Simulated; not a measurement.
A structure of GaAs relaxed with PBEsol (plane waves to 420 eV, PAW, scalar-relativistic); single points at other levels follow on the same geometry (PAW; HSE06 at 420 eV on a 6×6×4 k-mesh; no spin-orbit coupling). Space group P6₃mc (No. 186).

GaAs is taken in the hexagonal space group P6₃mc (No. 186), the wurtzite structure, Pearson symbol hP4. Lattice parameters: a = b = 3.9876 Å, c = 6.5763 Å, α = β = 90.00°, γ = 120.00°. Ga on 2b is surrounded by 4 As at 2.447–2.459 Å (tetrahedral). As on 2b is coordinated by 4 Ga at 2.447–2.459 Å (tetrahedral). (Neighbours: up to the widest gap in distance over summed covalent radii, below 1.35, at either atom; cation-cation and far metal-metal contacts left out.)

```tsv
level	gap (eV)	kind	conduction minimum
PBEsol	0.43	direct	Γ
HSE06	1.39	–	Γ
```

No spin polarisation in the result.

The run could not lose the symmetry of its start.

The first start was generated by placing the elements on the sites of a structure type. Materials Project lists a structure of GaAs in the same space group, P6₃mc (No. 186); the sites were not compared with it, nor with measured phases. Known forms of GaAs include space group No. 216.
